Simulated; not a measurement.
TiPbO₃ (cubic perovskite, Pm-3m) at seven volumes, the unnamed program at the LDA level (PAW), scaled uniformly. One row is withheld.

| V (Å³/atom) | P (GPa) |
|---|---|
| 10.664 | 23.88 |
| 11.016 | 14.59 |
| 11.367 | 6.69 |
| 11.719 | -0.01 |
| 12.071 | -5.71 |
| 12.422 | ? |
| 12.774 | -14.66 |

### Question
Fit the shown pressures and predict the withheld one.

### Answer
P = (3/2)B₀(x^(7/2) − x^(5/2))[1 + (3/4)(B′ − 4)(x − 1)] with x = (V₀/V)^(2/3). Least squares on the six rows gives V₀ = 11.719 Å³/atom, B₀ = 206 GPa, B′ = 4.42. At V = 12.422, x = 0.9619 and P = -10.55 GPa. The run itself gave -10.55 GPa.

This is a known high-temperature phase of the composition, computed here at zero pressure and temperature. Symmetry was held in the LDA relaxation. At this level the phase is dynamically unstable (imaginary phonons). The run is not spin-polarised. Spin–orbit coupling is left out wherever it is not named.

Potentials: the later of the program's two PAW sets.
